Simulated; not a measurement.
ZnGa2O4:
```
ZnGa2O4
1.0
    0.00000     4.16405     4.16405
    4.16405     0.00000     4.16405
    4.16405     4.16405     0.00000
Zn Ga O
2 4 8
Direct
  0.00000   0.00000   0.00000
  0.25000   0.25000   0.25000
  0.62500   0.62500   0.12500
  0.62500   0.12500   0.62500
  0.62500   0.62500   0.62500
  0.12500   0.62500   0.62500
  0.38660   0.84020   0.38660
  0.86340   0.86340   0.86340
  0.84020   0.38660   0.38660
  0.86340   0.86340   0.40980
  0.38660   0.38660   0.84020
  0.40980   0.86340   0.86340
  0.38660   0.38660   0.38660
  0.86340   0.40980   0.86340
```

r²SCAN (plane waves, PAW) gives a gap of 3.24 eV without spin–orbit coupling, maximum on the K–Γ line, 28 % of the way from K, minimum at Γ.

### Question
What happens when spin–orbit coupling is switched on?

### Answer
The gap decreases by 0.01 eV, to 3.23 eV; maximum on the K–Γ line, 28 % of the way from K, minimum at Γ.

### Question
Give the electron effective mass with spin–orbit coupling.

### Answer
0.26 mₑ (isotropic).

### Question
Give the hole effective mass with spin–orbit coupling.

### Answer
0.71, 4.1, 4.1 mₑ (principal values).

Space group Fd-3m (spinel). Symmetry was held in the r²SCAN relaxation; of distortions, only those at the zone centre were tested.

Potentials: the later of the program's two PAW sets.
